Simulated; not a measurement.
ZnO:
```cif
data_O4Zn4
_chemical_formula_sum 'O4 Zn4'
_space_group_name_H-M_alt 'Fm-3m'
_space_group_IT_number 225
_space_group_name_Hall '-F 4 2 3'
_cell_length_a 4.21276
_cell_length_b 4.21276
_cell_length_c 4.21276
_cell_angle_alpha 90.000
_cell_angle_beta 90.000
_cell_angle_gamma 90.000
loop_
_atom_site_label
_atom_site_type_symbol
_atom_site_symmetry_multiplicity
_atom_site_Wyckoff_symbol
_atom_site_fract_x
_atom_site_fract_y
_atom_site_fract_z
_atom_site_occupancy
O1 O 4 a 0.00000 0.00000 0.00000 1
Zn1 Zn 4 b 0.50000 0.50000 0.50000 1
```
(The calculation used a cell of 2 atoms; values per cell refer to that cell.)

Relaxed with LDA.

**Question.** Decompose the optical modes at the zone centre into irreducible representations, and say which are infrared and Raman allowed.

**Answer.** Point group m-3m: Γ_opt = T1u. Infrared: T1u. Raman: none.

**Question.** Assign frequencies (DFPT, LDA in a plane-wave PAW code; without the LO–TO term).

**Answer.** T1u 245 cm⁻¹.

This is a known high-pressure phase of the composition, computed here at zero pressure and temperature. The cell was relaxed with LDA under the symmetry of its start; phonons on a q-mesh show no instability.

Potentials: the later of the program's two PAW sets.
